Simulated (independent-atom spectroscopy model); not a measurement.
## X-ray reflectivity of Sn / ZrO₂ / BaTiO₃ / MoS₂ / Si

Model calculation of the specular X-ray reflectivity by Parratt recursion with Névot-Croce roughness and Henke factors; no beam divergence or background; θ is the grazing angle of incidence, not 2θ. Photon energy 10000 eV; layers from the top.

```
 layer  density (g/cm³)  thickness (nm)  roughness of its top (nm)
    Sn             6.67            36.9                       0.53
  ZrO₂             4.83            23.8                       0.23
BaTiO₃             5.74            7.96                       0.96
  MoS₂             4.55            10.6                       0.77
    Si             2.33       substrate                       0.76
```

| θ (°) | log₁₀ R |
| --- | --- |
| 0.06 | -0.01 |
| 0.07 | -0.02 |
| 0.08 | -0.02 |
| 0.09 | -0.02 |
| 0.1 | -0.03 |
| 0.11 | -0.03 |
| 0.12 | -0.03 |
| 0.13 | -0.04 |
| 0.14 | -0.04 |
| 0.15 | -0.04 |
| 0.16 | -0.05 |
| 0.17 | -0.05 |
| 0.18 | -0.06 |
| 0.19 | -0.06 |
| 0.2 | -0.07 |
| 0.21 | -0.08 |
| 0.22 | -0.09 |
| 0.23 | -0.10 |
| 0.24 | -0.11 |
| 0.25 | -0.14 |
| 0.26 | -0.17 |
| 0.27 | -0.24 |
| 0.28 | -0.38 |
| 0.29 | -0.60 |
| 0.3 | -0.75 |
| 0.31 | -0.81 |
| 0.32 | -0.89 |
| 0.33 | -1.09 |
| 0.34 | -1.45 |
| 0.35 | -1.21 |
| 0.36 | -1.15 |
| 0.37 | -1.42 |
| 0.38 | -1.53 |
| 0.39 | -1.44 |
| 0.4 | -1.70 |
| 0.41 | -2.03 |
| 0.42 | -1.67 |
| 0.43 | -1.57 |
| 0.44 | -1.75 |
| 0.45 | -1.92 |
| 0.46 | -1.92 |
| 0.47 | -2.09 |
| 0.48 | -2.35 |
| 0.49 | -2.15 |
| 0.5 | -1.99 |
| 0.51 | -2.08 |
| 0.52 | -2.22 |
| 0.53 | -2.20 |
| 0.54 | -2.23 |
| 0.55 | -2.50 |

The reflectivity stays below one half from 0.28° on. Away from its ends the grid shows 5 minima deeper than 0.02 in log₁₀ R, and log₁₀ R is -2.5 at 0.55°.
